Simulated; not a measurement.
CuI₂:
```yaml
crystal:
  lattice:
    - [3.92363, 0.00000, 0.00000]
    - [-1.96182, 3.39797, 0.00000]
    - [0.00000, 0.00000, 6.28618]
  atoms:
    - { symbol: Cu, position: [0.00000, 0.00000, 0.00000] }
    - { symbol: I, position: [0.33333, 0.66667, 0.24956] }
    - { symbol: I, position: [0.66667, 0.33333, 0.75044] }
```
The run is spin-polarised; the spins are all parallel, with moments, atom by atom, of 0.20, 0.28 and 0.28 μB.

Relaxed with PBE+D3(BJ). Special points in fractions of this cell's reciprocal vectors: Γ (0.000, 0.000, 0.000); M (0.500, 0.000, 0.000); K (0.333, 0.333, 0.000); A (0.000, 0.000, 0.500); L (0.500, 0.000, 0.500); H (0.333, 0.333, 0.500).

### Question
List the band energies nearest the Fermi level at these points for PBE+D3(BJ) in a plane-wave PAW code.

### Answer
In eV from the Fermi level; about four levels below and three above (degenerate sets whole), none deeper than 8.9 eV; points with the same levels are listed once.

| k | below | above |
|---|---|---|
| Γ ↑ | -0.60 -0.60 -0.34 -0.03 -0.03 | 3.58 4.45 6.53 6.53 |
| M ↑ | -2.28 -2.16 -2.05 -0.74 | 0.05 3.06 5.07 |
| K ↑ | -1.83 -1.83 -1.19 -1.19 | 2.77 7.62 7.94 7.94 |
| A ↑ | -2.30 -2.30 -1.93 -0.82 -0.82 | 0.21 0.21 4.75 |
| L ↑ | -2.00 -1.84 -0.43 -0.35 | 2.72 4.72 5.40 |
| H ↑ | -2.00 -2.00 -0.17 -0.17 | 4.35 5.45 5.45 |
| Γ ↓ | -1.96 -0.43 -0.43 -0.14 | 0.25 0.25 3.64 |
| M ↓ | -2.06 -1.98 -1.89 -0.45 | 0.33 3.16 5.13 |
| K ↓ | -1.67 -1.67 -0.86 -0.86 | 2.85 7.73 8.04 8.04 |
| A ↓ | -2.11 -2.11 -1.78 -0.65 -0.65 | 0.48 0.48 4.80 |
| L ↓ | -1.86 -1.68 -0.15 -0.04 | 2.80 4.80 5.48 |
| H ↓ | -2.62 -2.62 -2.00 -1.84 -1.84 | 0.12 0.12 4.46 |

Space group P-3m1 (CdI2 type). The start of the workflow was typed in or built on a structure type; neither database checked (COD, Materials Project) lists it. Its standing as an ambient phase is unchecked. The PBE+D3(BJ) relaxation kept the symmetry of its start; its stability against distortions is not shown here. The final state is ferromagnetic, the only order run, not a proven ground state. The cell computed holds one magnetic atom, so no antiferromagnetic order was within reach. No Hubbard U is applied. The compound may be a true metal, but semilocal functionals without U, or a wrong spin order, can also close a gap. Spin–orbit coupling is left out wherever it is not named.

Potentials: the earlier of the program's two PAW sets.
